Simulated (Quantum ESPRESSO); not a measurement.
# Si4Ge3: input and log of a self-consistent run

Computed values, not a measurement. The program is pw.x of Quantum ESPRESSO 7.5 (plane-wave density functional theory). The cell is made up: 7 atoms on a zincblende/diamond lattice with one site empty, with randomly drawn elements, strain and displacements, not relaxed. PseudoDojo standard norm-conserving files (v0.5 for PBE, v0.4.1 for LDA and PBEsol) set the functional; there is no spin polarisation, spin-orbit coupling or dispersion term, and the masses in the input are unused placeholders. A spin-polarised start on this cell or one of its family kept no moment.

Input:

```
&control calculation='scf', pseudo_dir='./dojo.nc.sr.pbe.v0_5.standard.upf', outdir='./o', disk_io='low', tprnfor=.true., tstress=.true. /
&system ibrav=0, nat=7, ntyp=2, nbnd=39, ecutwfc=77.98206166, nosym=.true., tot_charge=0,
 occupations='smearing', smearing='fd', degauss=0.0073498644
/
&electrons conv_thr=7.350e-09, electron_maxstep=60, /
ATOMIC_SPECIES
Ge 1.0 Ge.upf
Si 1.0 Si.upf
CELL_PARAMETERS angstrom
5.4043 0.0262 0.0439
0.0262 5.4373 -0.0073
0.0439 -0.0073 5.509
ATOMIC_POSITIONS angstrom
Si -0.0054 2.6512 2.6076
Si 2.8447 -0.0581 2.6458
Ge 2.6381 2.7825 0.0285
Si 1.3793 1.2234 1.477
Si 1.4412 4.14 4.0573
Ge 4.0084 1.3202 4.0939
Ge 4.0561 4.1373 1.6442
K_POINTS automatic
6 6 6 1 1 1
```

The log is shortened where brackets say so; the opening notice, blank lines, dates and the lines on written files are dropped, and the path of the files is cut. It prints rydbergs, bohrs and kilobars, and counts compression as positive stress.

```
     Program PWSCF v.7.5
     Parallel version (MPI & OpenMP), running on       4 processor cores
     Number of MPI processes:                 4
     Threads/MPI process:                     1
     [start-up lines left out]
     bravais-lattice index     =            0
     lattice parameter (alat)  =      10.2131  a.u.
     unit-cell volume          =    1092.3279 (a.u.)^3
     number of atoms/cell      =            7
     number of atomic types    =            2
     number of electrons       =        58.00
     number of Kohn-Sham states=           39
     kinetic-energy cutoff     =      77.9821  Ry
     charge density cutoff     =     311.9282  Ry
     scf convergence threshold =      7.3E-09
     mixing beta               =       0.7000
     number of iterations used =            8  plain     mixing
     Exchange-correlation= PBE
                           (   1   4   3   4   0   0   0)
     [axes and pseudopotential details left out]
   Cartesian axes
     site n.     atom                  positions (alat units)
         1        Si     tau(   1) = (  -0.0009992   0.4905504   0.4824831  )
         2        Si     tau(   2) = (   0.5263536  -0.0107502   0.4895512  )
         3        Ge     tau(   3) = (   0.4881265   0.5148448   0.0052733  )
         4        Si     tau(   4) = (   0.2552113   0.2263652   0.2732887  )
         5        Si     tau(   5) = (   0.2666646   0.7660224   0.7507204  )
         6        Ge     tau(   6) = (   0.7416725   0.2442760   0.7574925  )
         7        Ge     tau(   7) = (   0.7504984   0.7655228   0.3042256  )
     number of k points=   108  Fermi-Dirac smearing, width (Ry)=  0.0073
     Number of k-points >= 100: set verbosity='high' to print them.
     Dense  grid:   101629 G-vectors     FFT dimensions: (  60,  60,  60)
     Estimated max dynamical RAM per process >     329.71 MB
     Estimated total dynamical RAM >       1.22 GB
     Initial potential from superposition of free atoms
     starting charge      57.9951, renormalised to      58.0000
     Starting wfcs are   43 randomized atomic wfcs
     total cpu time spent up to now is        5.2 secs
     per-process dynamical memory:   289.8 Mb
     Self-consistent Calculation
     iteration #  1     ecut=    77.98 Ry     beta= 0.70
     Davidson diagonalization with overlap
     ethr =  1.00E-02,  avg # of iterations =  4.0
     Threshold (ethr) on eigenvalues was too large:
     Diagonalizing with lowered threshold
     Davidson diagonalization with overlap
     ethr =  2.86E-04,  avg # of iterations =  6.8
     total cpu time spent up to now is       33.3 secs
     total energy              =    -569.41546461 Ry
     estimated scf accuracy    <       0.19450841 Ry
     iteration #  2     ecut=    77.98 Ry     beta= 0.70
     Davidson diagonalization with overlap
     ethr =  3.35E-04,  avg # of iterations =  2.2
     total cpu time spent up to now is       44.4 secs
     total energy              =    -569.43000275 Ry
     estimated scf accuracy    <       0.09134060 Ry
     iteration #  3     ecut=    77.98 Ry     beta= 0.70
     Davidson diagonalization with overlap
     ethr =  1.57E-04,  avg # of iterations =  2.1
     total cpu time spent up to now is       55.6 secs
     total energy              =    -569.45274934 Ry
     estimated scf accuracy    <       0.01820131 Ry
     iteration #  4     ecut=    77.98 Ry     beta= 0.70
     Davidson diagonalization with overlap
     ethr =  3.14E-05,  avg # of iterations =  2.5
     total cpu time spent up to now is       66.8 secs
     total energy              =    -569.45625498 Ry
     estimated scf accuracy    <       0.00400893 Ry
     iteration #  5     ecut=    77.98 Ry     beta= 0.70
     Davidson diagonalization with overlap
     ethr =  6.91E-06,  avg # of iterations =  5.2
     total cpu time spent up to now is       79.9 secs
     total energy              =    -569.45708052 Ry
     estimated scf accuracy    <       0.00019805 Ry
     iteration #  6     ecut=    77.98 Ry     beta= 0.70
     Davidson diagonalization with overlap
     ethr =  3.41E-07,  avg # of iterations =  4.9
     total cpu time spent up to now is       93.1 secs
     total energy              =    -569.45713161 Ry
     estimated scf accuracy    <       0.00004292 Ry
     iteration #  7     ecut=    77.98 Ry     beta= 0.70
     Davidson diagonalization with overlap
     ethr =  7.40E-08,  avg # of iterations =  2.0
     total cpu time spent up to now is      103.6 secs
     total energy              =    -569.45714112 Ry
     estimated scf accuracy    <       0.00000494 Ry
     iteration #  8     ecut=    77.98 Ry     beta= 0.70
     Davidson diagonalization with overlap
     ethr =  8.51E-09,  avg # of iterations =  2.3
     total cpu time spent up to now is      114.1 secs
     total energy              =    -569.45714224 Ry
     estimated scf accuracy    <       0.00000110 Ry
     iteration #  9     ecut=    77.98 Ry     beta= 0.70
     Davidson diagonalization with overlap
     ethr =  1.90E-09,  avg # of iterations =  2.0
     total cpu time spent up to now is      124.4 secs
     total energy              =    -569.45714250 Ry
     estimated scf accuracy    <       0.00000007 Ry
     iteration # 10     ecut=    77.98 Ry     beta= 0.70
     Davidson diagonalization with overlap
     ethr =  1.13E-10,  avg # of iterations =  3.5
     total cpu time spent up to now is      136.1 secs
     End of self-consistent calculation
     Number of k-points >= 100: set verbosity='high' to print the bands.
     the Fermi energy is     6.8731 ev
!    total energy              =    -569.45714252 Ry
     estimated scf accuracy    <          3.8E-09 Ry
     smearing contrib. (-TS)   =      -0.00551979 Ry
     internal energy E=F+TS    =    -569.45162272 Ry
     The total energy is F=E-TS. E is the sum of the following terms:
     one-electron contribution =    -363.43522124 Ry
     hartree contribution      =     213.40878156 Ry
     xc contribution           =    -143.14125095 Ry
     ewald contribution        =    -276.28393209 Ry
     convergence has been achieved in  10 iterations
     Forces acting on atoms (cartesian axes, Ry/au):
     atom    1 type  2   force =     0.05529282   -0.01269059    0.07955899
     atom    2 type  2   force =    -0.17192660    0.14296718    0.14840170
     atom    3 type  1   force =     0.00133274   -0.01077591    0.02605613
     atom    4 type  2   force =    -0.01424663    0.01413412   -0.05988477
     atom    5 type  2   force =    -0.04161916   -0.00644606   -0.01654495
     atom    6 type  1   force =     0.04315243    0.01443003    0.02216524
     atom    7 type  1   force =     0.12801440   -0.14161878   -0.19975234
     Total force =     0.409034     Total SCF correction =     0.000323
     Computing stress (Cartesian axis) and pressure
          total   stress  (Ry/bohr**3)                   (kbar)     P=       57.97
   0.00043775  -0.00052044  -0.00023083           64.39      -76.56      -33.96
  -0.00052044   0.00037470   0.00021589          -76.56       55.12       31.76
  -0.00023083   0.00021589   0.00036967          -33.96       31.76       54.38
     init_run     :      4.80s CPU      5.07s WALL (       1 calls)
     electrons    :    129.81s CPU    130.97s WALL (       1 calls)
     forces       :      2.11s CPU      2.12s WALL (       1 calls)
     stress       :      7.36s CPU      7.36s WALL (       1 calls)
     [timing details left out]
     PWSCF        :   2m24.28s CPU   2m25.84s WALL
     JOB DONE.
```

In other units: free energy -7747.859 eV for the cell, pressure 5.80 GPa, largest force component 5.136 eV/Å. A rerun of this cell at 1347 eV and a 8 x 8 x 8 mesh moved values by no more than 0.006 eV in energy, 0.02 GPa in stress and 0.006 eV/Å in force.